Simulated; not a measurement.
**La3Ge5: Coordination and ¹³⁹La quadrupole coupling**

Cell: a Materials Project structure (computed, not necessarily an observed phase), atoms as given.

Space group Fdd2 (No. 43); a = 6.1052, b = 18.2502, c = 14.3792 Å.

```csv
site,Wyckoff,site symmetry,x,y,z
La1,16b,1,0.2537,0.4179,0.3074
La5,8a,..2,0.5000,0.5000,0.5522
Ge7,16b,1,0.5198,0.3382,0.6377
Ge11,16b,1,0.5232,0.6747,0.4654
Ge15,8a,..2,0.5000,0.5000,0.9850
```

One atom of each set is listed; the run and its k-mesh use a cell of 16 atoms with edges of 11.62, 7.81, 9.62 Å.

All values are calculated (DFT, PBE, plane waves and PAW, scalar-relativistic, 420 eV cutoff, Γ-centred 6×6×6 k-points, Fermi–Dirac smearing 0.05 eV), not measured.

Q(¹³⁹La) = 206.0 mb.

Question: Rank these La sites by |C_Q|, smallest first.
A. La5: 10 Ge at 3.19–3.43 Å
B. La1: 10 Ge at 3.14–3.48 Å

Answer: B (11.2 MHz, η = 0.69), A (13.4 MHz, η = 0.55).

The run finds no gap above 0.1 eV (a metal, or nearly one), so the gradients can move by 10 % or more with the k-mesh. Without spin–orbit coupling (the program notes it for La) the gradients can shift by some per cent, and by up to a factor of two, as the program warns.

The run behind this (16 atoms in its input) needed 10 min on one thread of Arm Neoverse V1, with a peak memory of 1.8 GiB. Command: `dft run input.yaml --threads 1 --pin off --max-ram 3072MiB --backend cpu --events-out ev --progress --plain --runs-dir out`. The host was shared, so the time is rough. The program was a development build.
